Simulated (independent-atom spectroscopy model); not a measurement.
# Ion backscattering of GdTiO₃

Material: GdTiO₃, density 7.029 g/cm³ (from a DFT-relaxed cell). Calculated for a thin film: kinematic factor at the mean atomic weight, Rutherford cross section in the laboratory frame with L'Ecuyer screening, area = atoms × cross section. Energy loss, isotope splitting and nuclear resonances are left out, resolution is ideal, and atoms about as light as the ion give no peak.

Conditions: 2 MeV ⁴He ions, scattering angle 120°.

```
energy (keV)  assignment  relative intensity  kinematic factor  cross section (b/sr)
         927           O                 4.4            0.4635                 0.137
        1555          Ti                11.8            0.7776                  1.10
        1853          Gd               100.0            0.9265                  9.31
```

Question: How do the shares of the listed intensity compare with the atomic fractions?

Answer: Gd: 86.0 % of the intensity, 20.0 % of the atoms; Ti: 10.2 % of the intensity, 20.0 % of the atoms; O: 3.8 % of the intensity, 60.0 % of the atoms. The Rutherford cross section grows roughly as Z².
